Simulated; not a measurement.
Energies of structures of InAs at several levels, each column relative to the first row (F-43m, cF8, zinc blende type), in eV/atom. Geometries are relaxed with r2SCAN (plane waves to 500 eV, PAW, scalar-relativistic) unless a column says relaxed; all runs are the program, PAW (cutoffs: PBEsol, relaxed 420 eV). Columns compare only within themselves.

| structure | r2SCAN | PBEsol, relaxed |
|---|---|---|
| F-43m, cF8, zinc blende type | 0.000 | 0.00 |
| P6₃mc, hP12, AFLOW prototype AB_hP12_186_a2b_a2b (B6, as in SiC) | +0.003 | … |
| P6₃mc, hP4, wurtzite type | +0.007 | … |
| Fm-3m, cF8, rock salt type | +0.24 | … |
| P6₃/mmc, hP4, NiAs type | +0.29 | … |

**Question.** What belongs in the gaps?

**Answer.** 
- P6₃mc, hP12, AFLOW prototype AB_hP12_186_a2b_a2b (B6, as in SiC), PBEsol, relaxed: 0.00
- P6₃mc, hP4, wurtzite type, PBEsol, relaxed: +0.01
- Fm-3m, cF8, rock salt type, PBEsol, relaxed: +0.14
- P6₃/mmc, hP4, NiAs type, PBEsol, relaxed: +0.18

At PBEsol, relaxed, F-43m, cF8, zinc blende type and P6₃mc, hP12, AFLOW prototype AB_hP12_186_a2b_a2b (B6, as in SiC) are level within the accuracy. Against r2SCAN, PBEsol moves these energy differences by -0.11 to 0.00 eV/atom and the volumes by -1.7 % to -1.1 %.

Each run could gain symmetry but not lose that of its start, so entries can be saddle points. From databases, or of a type measured for this composition: F-43m, cF8, zinc blende type; Fm-3m, cF8, rock salt type; the others are generated cells (placed on structure types, drawn at random, substituted or restacked) that were not matched to a known phase here. Energies are at zero temperature and pressure, without zero-point motion. The runs use different k-meshes, so differences are rounded accordingly. No spin polarisation in the result. Gaps of cells over 8 atoms come from the SCF mesh and high-symmetry points alone.
